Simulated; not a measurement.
An input:

Input:
```yaml
crystal:
  lattice:
    - [-1.745, 1.745, 1.745]
    - [1.745, -1.745, 1.745]
    - [1.745, 1.745, -1.745]
  atoms:
    - { symbol: Li, position: [0.0, 0.0, 0.0] }
kpoints:
  mp_grid: { grid: [13, 13, 13] }
basis: { xc_grid: 2 }
hamiltonian:
  xc: pbe
  pseudopotentials: { kind: paw }
scf:
  occupations: { method: gaussian, width: 0.1 }
relax:
  f_tol: 0.02
  max_steps: 150
  cell: {}
output: { eigenvalues: true }
```

Task: How many symmetry operations and irreducible k-points will the run report?

Result: 48 operations, 84 of 2197 k-points.

Task: With a cutoff of 420 eV, how many plane waves at Γ?

Result: 429.

It took about 4 core-seconds (a rough figure) on shared server cores.

Space group Im-3m (bcc (W type)). Symmetry was held in the PBE relaxation.

Potentials: the later of the program's two PAW sets.

The program is a plane-wave DFT code.
